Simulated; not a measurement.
SiO$_{2}$ (space group P6_322)

```xyz
12
Lattice="5.0119 0.0000 0.0000 -2.5059 4.3404 0.0000 0.0000 0.0000 8.5397" Properties=species:S:1:pos:R:3 pbc="T T T"
Si     2.5059     1.4468     8.0020
Si     0.0000     2.8936     3.7322
Si     2.5059     1.4468     4.8075
Si     0.0000     2.8936     0.5377
O      3.9809     1.7857     0.0000
O      2.9499     0.0000     4.2698
O      1.4749     2.5547     0.0000
O     -1.4749     2.5547     4.2698
O      2.0620     0.0000     0.0000
O      1.0310     1.7857     4.2698
O      2.5059     1.4468     6.4048
O      0.0000     2.8936     2.1349
```

The atoms are displaced by Q × the pattern below (from a DFPT mode at Γ, largest move 1; Q in Å), at fixed cell. It is one choice among 2 degenerate patterns.

| atom | x | y | z |
|---|---|---|---|
| Si1 | 0.042 | -0.019 | 0.000 |
| Si2 | 0.042 | -0.019 | 0.000 |
| Si3 | -0.042 | -0.019 | 0.000 |
| Si4 | -0.042 | -0.019 | 0.000 |
| O5 | -0.033 | -0.294 | 0.465 |
| O6 | 0.000 | -0.351 | 0.930 |
| O7 | 0.033 | -0.294 | 0.465 |
| O8 | -0.033 | -0.294 | -0.465 |
| O9 | 0.000 | -0.351 | -0.930 |
| O10 | 0.033 | -0.294 | -0.465 |
| O11 | 0.000 | 1.000 | 0.000 |
| O12 | 0.000 | 1.000 | 0.000 |

Calculation: LDA (plane waves to 420 eV, PAW, scalar-relativistic). k mesh 6×6×3 (Γ-centred), Fermi-Dirac smearing 0.05 eV. E stands for the smeared free energy. SiO2 was relaxed with its symmetry unable to fall, and DFPT at Γ gives it a degenerate pair of weakly imaginary modes (about 20i cm⁻¹), other than the mode scanned here: it is a saddle, though the energy rises along this pattern. This structure of SiO2 comes from the Materials Project and wasn't matched to a measured cell, so whether it has been observed is unchecked; the measured ambient cells at hand have space group No. 92 or 136 or 152 or 180. ΔE is measured from the undisplaced structure.

```
Q (Å)    ΔE (meV/cell)
-------  -------------
-0.2800           91.7
-0.2333       withheld
-0.1867           19.6
-0.1400            6.7
-0.0933            1.6
-0.0467            0.2
0.0000             0.0
0.0467             0.2
0.0933             1.6
0.1400             6.7
0.1867            19.6
0.2333        withheld
0.2800            91.7
```

Problem. Fit an even polynomial form (powers 2, 4) to the given rows and predict ΔE at Q = 0.2333.

Solution. Least squares on the 11 given rows: ΔE = (71.14)·Q² + (14010)·Q⁴, in meV/cell with Q in Å; root-mean-square residual 0.06 meV/cell. At 0.2333 the fit gives 45.4 meV/cell; the calculation gives 45.8 meV/cell, so the interpolation is off by -0.4 (-0.9 %). The quadratic term alone would give 3.9 meV/cell.

(A displaced cell: forces are minus the slopes of the energy, force constants its curvatures, and phonons follow from these.)
